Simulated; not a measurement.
Monolayer Zr (flat triangular-type, P6/mmm in the vacuum cell, 1 atoms) under equal strain ε along x and y, atoms relaxed, DFT-r²SCAN+D4 with PAW potentials. Strained cells keep size and symmetry, so buckling is not allowed; words on stability below refer to the unstrained layer.

```
ε (%)  tension xx (N/m)
-----  ----------------
-4                -3.76
-2                    ?
0                  0.00
2                  1.57
4                  2.64
```

Question: Fit the shown tensions and predict the withheld one.

Answer: A parabola gives σ = 0.05 + 80.4ε + (-375)ε² N/m, whose slope estimates C11 + C12. At ε = -0.02 that is -1.71 N/m. The run itself gave -1.91 N/m.

The layer was typed in or built on a layer type; whether it exists free-standing was not checked. It is flat by the symmetry kept. Symmetry was held in the r²SCAN+D4 relaxation; whether a distortion lowers the energy is not shown. The workflow began spin-polarised and lost its moments. The cell computed holds one atom, so no antiferromagnetic order was within reach. The pairwise dispersion correction was not fitted to metals.

Potentials: the later of the program's two PAW sets.
